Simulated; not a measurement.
A run. Input:

Input:
```yaml
crystal:
  lattice:
    - [4.19596, 0.0, 0.0]
    - [0.0, 2.77734, 0.0]
    - [0.0, 0.0, 4.28313]
  atoms:
    - { symbol: Co, position: [0.25, 0.0, 0.812], spin: 3.0 }
    - { symbol: Co, position: [0.75, 0.0, 0.188], spin: 3.0 }
    - { symbol: Al, position: [0.25, 0.5, 0.313], spin: 0.0 }
    - { symbol: Al, position: [0.75, 0.5, 0.687], spin: 0.0 }
kpoints:
  mp_grid: { grid: [8, 12, 8] }
basis: { xc_grid: 2 }
hamiltonian:
  xc: pbe
  pseudopotentials: { paw: { folder: ./paw }, kind: paw }
magnetization: { spin_polarized: true }
scf:
  occupations: { method: gaussian, width: 0.1 }
relax:
  f_tol: 0.02
  max_steps: 150
  cell: {}
output: { eigenvalues: true, populations: true }
```

Output (shortened):

```
Pseudopotential: Co, paw, valence charge 17
Pseudopotential: Al, paw, valence charge 3
Functional definition: PBE
Crystal: 4 atoms, lattice volume = 49.914 Å³
Basis set: ecut = 420 eV, 981 PW (Γ), exchange–correlation on 60×40×60 points (8 copies of the dense FFT grid, shifted against one another)
Bands: 28, of which v1, the nominal top of the filled ones, is band 20 counted from 1 (19 counted from 0)
Symmetry: 8 space group operations
Space group: Pmma (ITA 51), of the structure as read, at distance tolerance 3.7e-5 Å
k-points: 175 of 768
Starting moments: Σ|m| = 6 μB on 2 of 4 sites
Mixer restart at iter 1: flushing history
spin=Collinear: Kerker preconditioning applied to the charge; magnetization (m = ρ↑ − ρ↓) channel mixes plain (no charge-response kernel on spin).
Mixer restart at iter 5: flushing history
WARN: the starting moments were not kept: the SCF closed with an absolute magnetisation of 2.9e-3 μB, where they sum to 6 μB in size (2 sites) …
SCF 1 converged in 22 iterations: F = -11329.055828 eV  dr2 = 4.62e-10
relax step   1: F+E_penalty+E_count = -11329.05582822 eV  Δ(F+E_penalty+E_count) = +0.000e0 eV  max|allowed force component| = 9.640e-1 eV/Å  Δτ_max = 0.0000 Å  P = -7.883 GPa  Ω = 49.914 Å³  (22 SCF iters, dr2 threshold 1.00e-7 eV, accepted)
Crystal: 4 atoms, lattice volume = 48.223 Å³
Basis set: ecut = 420 eV, 929 PW (Γ), exchange–correlation on 60×40×60 points (8 copies of the dense FFT grid, shifted against one another)
Starting moments: Σ|m| = 6 μB on 2 of 4 sites; this step starts from the density that it was given
spin=Collinear: Kerker preconditioning applied to the charge; magnetization (m = ρ↑ − ρ↓) channel mixes plain (no charge-response kernel on spin).
the starting moments were not kept: the SCF closed with an absolute magnetisation of 3.4e-1 μB, where they sum to 6 μB in size (2 sites) …
SCF 2 converged in 12 iterations: F = -11329.372385 eV  dr2 = 7.05e-9
relax step   2: F+E_penalty+E_count = -11329.37238507 eV  Δ(F+E_penalty+E_count) = -3.166e-1 eV  max|allowed force component| = 6.600e-1 eV/Å  Δτ_max = 0.0921 Å  P = -4.270 GPa  Ω = 48.223 Å³  energy of the carried Pulay correction = +7.677e-4 eV  (12 SCF …
Crystal: 4 atoms, lattice volume = 46.198 Å³
Basis set: ecut = 420 eV, 917 PW (Γ), exchange–correlation on 60×40×60 points (8 copies of the dense FFT grid, shifted against one another)
spin=Collinear: Kerker preconditioning applied to the charge; magnetization (m = ρ↑ − ρ↓) channel mixes plain (no charge-response kernel on spin).
the starting moments were not kept: the SCF closed with an absolute magnetisation of 6.1e-6 μB, where they sum to 6 μB in size (2 sites) …
SCF 3 converged in 11 iterations: F = -11329.686806 eV  dr2 = 1.20e-8
relax step   3: F+E_penalty+E_count = -11329.68680574 eV  Δ(F+E_penalty+E_count) = -3.144e-1 eV  max|allowed force component| = 2.197e-1 eV/Å  Δτ_max = 0.1939 Å  P = +0.788 GPa  Ω = 46.198 Å³  energy of the carried Pulay correction = +1.723e-3 eV  (11 SCF …
Crystal: 4 atoms, lattice volume = 46.487 Å³
the starting moments were not kept: the SCF closed with an absolute magnetisation of 6.4e-6 μB, where they sum to 6 μB in size (2 sites) …
SCF 4 converged in 9 iterations: F = -11329.692949 eV  dr2 = 1.49e-7
relax step   4: F+E_penalty+E_count = -11329.69294903 eV  Δ(F+E_penalty+E_count) = -6.143e-3 eV  max|allowed force component| = 6.384e-3 eV/Å  Δτ_max = 0.0140 Å  P = -0.397 GPa  Ω = 46.487 Å³  energy of the carried Pulay correction = +1.585e-3 eV  (9 SCF …
Crystal: 4 atoms, lattice volume = 46.383 Å³
the starting moments were not kept: the SCF closed with an absolute magnetisation of 3.0e-6 μB, where they sum to 6 μB in size (2 sites) …
SCF 5 converged in 9 iterations: F = -11329.693669 eV  dr2 = 1.88e-8
relax step   5: F+E_penalty+E_count = -11329.69366936 eV  Δ(F+E_penalty+E_count) = -7.203e-4 eV  max|allowed force component| = 2.422e-4 eV/Å  Δτ_max = 0.0008 Å  P = -0.001 GPa  Ω = 46.383 Å³  energy of the carried Pulay correction = +1.634e-3 eV  (9 SCF …
Crystal: 4 atoms, lattice volume = 46.383 Å³
Basis set: ecut = 420 eV, 929 PW (Γ), exchange–correlation on 54×40×54 points (8 copies of the dense FFT grid, shifted against one another)
the starting moments were not kept: the SCF closed with an absolute magnetisation of 4.7e-9 μB, where they sum to 6 μB in size (2 sites) …
SCF 6 converged in 10 iterations: F = -11329.692118 eV  dr2 = 3.13e-11
relax step   6: F+E_penalty+E_count = -11329.69211826 eV  Δ(F+E_penalty+E_count) = +1.551e-3 eV  max|allowed force component| = 2.511e-4 eV/Å  Δτ_max = 0.0000 Å  P = -0.001 GPa  Ω = 46.383 Å³  stress off target by 4.13e-2 GPa  SCF on the basis re-selected at …
the relaxation's final electronic state is not compared with the one that a single-point calculation of its input finds at the relaxed geometry …
SCF converged after 10 iterations
Magnetization: 0.0000 μB (20.0000 up, 20.0000 down)
Absolute magnetization: 0.0000 μB (∫|ρ↑−ρ↓|, with the PAW one-centre terms)
Spin contamination: 0.0000 ħ² per cell (⟨S²⟩ above its minimum at these occupations)
Per-site moments (μB) at R_I (Å): [(1.474167195091836e-9, 1.0186799129498503), (1.4741673117993158e-9, 1.0186799129498503), (-1.774789497915118e-10, 1.0186799129498503), (-1.7747894507444147e-10, 1.0186799129498503)]
Free energy (F): -11329.692118 eV
Harris-Foulkes:  -11329.692118 eV  (|F-HF|=3.09e-11)
Internal energy: -11329.684434 eV  (E = F + TS)
E sigma→0 (E₀):  -11329.688276 eV
Entropy (-TS):   -0.007684 eV (-1.921 meV/atom)
Fermi energy:    14.439644 eV
--- Per-component energies (eV) ---
  E_band       = -569.769316
  E_kinetic    = 643.377716
  E_local      = -6989.182674  (includes V_loc(G=0)·N_el)
  E_nonlocal   = 896.744584
  E_hartree    = 3158.124301
  E_xc         = -263.793241
  E_vxc        = -301.000228  (∫ρ·V_xc dr)
  E_paw        = -4092.559365  (= ΣΔE_a)
  E_vpaw       = -1135.957857  (= ΣTr[D̂ρ^β])
  E_aug_tail   = -0.000092  (compensation charges beyond the density's cutoff)
  E_ewald      = -4682.395664
  E_smearing   = -0.007684  (= −TS)
  E_closure    = 0.000000  (closes the sum)
  Σ components = -11329.692118   (vs F -11329.692118, Δ=0.00e0)
--- Forces (eV/Å), atoms counted from 1 ---
  atom   1  Co     0.00000000     0.00000000     0.00025110
  atom   2  Co     0.00000000     0.00000000    -0.00025110
  atom   3  Al     0.00000000     0.00000000    -0.00006201
  atom   4  Al     0.00000000     0.00000000     0.00006201
  max |Σ_I F_I| component: 0.00e0 eV/Å
--- Stress (GPa, compression-positive) ---
        0.010976       0.000000       0.000000
        0.000000       0.028060       0.000000
        0.000000       0.000000      -0.041337
  P = ⅓ Tr σ = -0.0008 GPa (-0.008 kbar)
--- Band table (eV; the first three rows and the last of 350) ---
  k-point 0 ↑: bands = ["-80.2964", "-80.2905", "-43.6286", "-43.6285", "-43.5915", "-43.5908", "-43.5907", "-43.5848", "3.3576", "9.1796", "11.3657", "11.4734", "11.4736", "11.7460", "11.7487", "12.9349", "12.9351", "13.6032", "13.6037", "13.6038", …
  k-point 1 ↑: bands = ["-80.2962", "-80.2908", "-43.6271", "-43.6271", "-43.5922", "-43.5922", "-43.5913", "-43.5851", "3.5054", "8.9444", "10.7648", "11.4757", "11.5002", "11.7241", "12.2172", "12.9462", "12.9604", "13.5206", "13.5571", "13.5779", …
  k-point 2 ↑: bands = ["-80.2955", "-80.2914", "-43.6233", "-43.6230", "-43.5965", "-43.5963", "-43.5906", "-43.5858", "3.9446", "8.0263", "10.6219", "11.4841", "11.5580", "11.6646", "12.4788", "12.9825", "13.0330", "13.2738", "13.4380", "13.5058", …
  k-point 174 ↓: bands = ["-80.2905", "-80.2905", "-43.6293", "-43.6293", "-43.6285", "-43.6285", "-43.5840", "-43.5840", "9.1800", "9.1800", "11.3642", "11.3642", "11.7458", "11.7458", "11.7475", "11.7475", "12.9353", "12.9353", "12.9355", "12.9355", …
--- Relaxed structure (5 steps of the walk, 5 accepted, 1 SCFs on fresh bases) ---
  F+E_penalty+E_count = -11329.69211826 eV   max|allowed force component| = 2.511e-4 eV/Å   (the final SCF, on the basis selected at the relaxed cell)
  cell:  # Å, volume = 46.3830 Å³
    - [4.032500231107275, 0.0, 0.0]
    - [0.0, 2.8518761396586796, 0.0]
    - [0.0, 0.0, 4.03323763495837]
  atoms:
    - { symbol: Co, position: [0.24999999999999997, 0.0, 0.7499942824203524] }
    - { symbol: Co, position: [0.75, 0.0, 0.2500057175796475] }
    - { symbol: Al, position: [0.24999999999999997, 0.5, 0.2499979037462631] }
    - { symbol: Al, position: [0.75, 0.5, 0.7500020962537367] }
--- Löwdin populations: 4 sites ---
  site symbol       q [e]    m [muB]
     0     Co     16.5595     0.0000
     1     Co     16.5595     0.0000
     2     Al      3.2577     0.0000
     3     Al      3.2577     0.0000
  spilling = 0.009140 (of n_electrons = 40.000000)
```

Cost: about 3 core-minutes (a rough figure) on shared cores.

The starting cell's symmetry (Pmma) was held in the PBE relaxation, which ended, within a small tolerance, in the CsCl type (Pm-3m). The workflow began spin-polarised and lost its moments. The two Co atoms started with parallel moments; no antiferromagnetic start was tried.

Potentials: the earlier of the program's two PAW sets.

The program is a plane-wave DFT code.
